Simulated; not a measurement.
InGaN2:
```cif
data_GaInN2
_chemical_formula_sum 'In1 Ga1 N2'
_space_group_name_H-M_alt 'P3m1'
_space_group_IT_number 156
_space_group_name_Hall 'P 3 -2"'
_cell_length_a 3.35931
_cell_length_b 3.35931
_cell_length_c 5.50462
_cell_angle_alpha 90.000
_cell_angle_beta 90.000
_cell_angle_gamma 120.000
loop_
_atom_site_label
_atom_site_type_symbol
_atom_site_symmetry_multiplicity
_atom_site_Wyckoff_symbol
_atom_site_fract_x
_atom_site_fract_y
_atom_site_fract_z
_atom_site_occupancy
In1 In 1 a 0.00000 0.00000 0.99763 1
Ga1 Ga 1 c 0.66667 0.33333 0.49549 1
N1 N 1 c 0.66667 0.33333 0.14619 1
N2 N 1 a 0.00000 0.00000 0.60230 1
```

Relaxed at zero pressure with DFT-r²SCAN with PAW potentials.

Question: The volume is raised by 3 % and shape and atoms relax at that volume. What pressure results, and how do the axes share the change?

Answer: -4.4 GPa; a 1.1 %, b 1.1 %, c 0.8 %; the energy rises by 6 meV/atom.

Question: The gap sampled on the k-mesh is 0.67 eV before. And after?

Answer: 0.56 eV.

Question: Give the new structure.

Answer: 
Space group P3m1 (No. 156); a = 3.395 Å, b = 3.395 Å, c = 5.551 Å, α = 90.00°, β = 90.00°, γ = 120.00°

```tsv
atom	site	symmetry	x	y	z
In	1a	3m.	0.0000	0.0000	0.9986
Ga	1c	3m.	0.6667	0.3333	0.4950
N	1c	3m.	0.6667	0.3333	0.1455
N	1a	3m.	0.0000	0.0000	0.6025
```

The phase is kept; no other phase was compared at this pressure.

The workflow started from a Materials Project entry (that database holds measured and hypothetical structures alike); the Crystallography Open Database copy checked does not list it. Whether it is the stable phase at ambient conditions was not checked. The r²SCAN relaxation kept the symmetry of its start; of distortions, only those at the zone centre were tested. Scalar-relativistic: spin–orbit coupling is off unless named, which matters more the heavier the elements.

Potentials: the later of the program's two PAW sets.
